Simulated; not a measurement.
KNiF3 (cubic perovskite, Pm-3m) at seven volumes, the unnamed program at the r²SCAN level (PAW), atoms relaxed at each in a fixed cubic cell. One row is withheld.

```
V (Å³/atom)  P (GPa)  gap on the k-mesh (eV)
-----------  -------  ----------------------
11.610         10.55                    3.34
11.993             ?                       ?
12.376          2.95                    3.28
12.758          0.01                    3.25
13.141         -2.47                    3.22
13.524         -4.56                    3.20
13.907         -6.33                    3.17
```

### Question
Fit the shown pressures and predict the withheld one.

### Answer
Third-order Birch–Murnaghan: P = (3/2)B₀(x^(7/2) − x^(5/2))[1 + (3/4)(B′ − 4)(x − 1)] with x = (V₀/V)^(2/3). Least squares on the six rows gives V₀ = 12.760 Å³/atom, B₀ = 89.72 GPa, B′ = 4.63. At V = 11.993, x = 1.0422 and P = 6.42 GPa. The run itself gave 6.43 GPa.

### Question
Do the same for the gap.

### Answer
A parabola in y = ln(V/V₀) gives E_g = 3.25 + (-0.9)y + (0)y² eV; at y = -0.0620 that is 3.31 eV. The run gave 3.31 eV.

The workflow started from an entry of the Crystallography Open Database (COD). Whether it is the stable phase at ambient conditions was not checked. Symmetry was held in the r²SCAN relaxation, as lowered by the spin order; its stability against distortions is not shown here. The final state is antiferromagnetic, chosen from 4 collinear starts compared on coarse meshes (ties went to the first, and starts can fall back to one state), not a proven ground state. Other orbital occupations within this spin state were not tried. No Hubbard U is applied.

Potentials: the later of the program's two PAW sets.
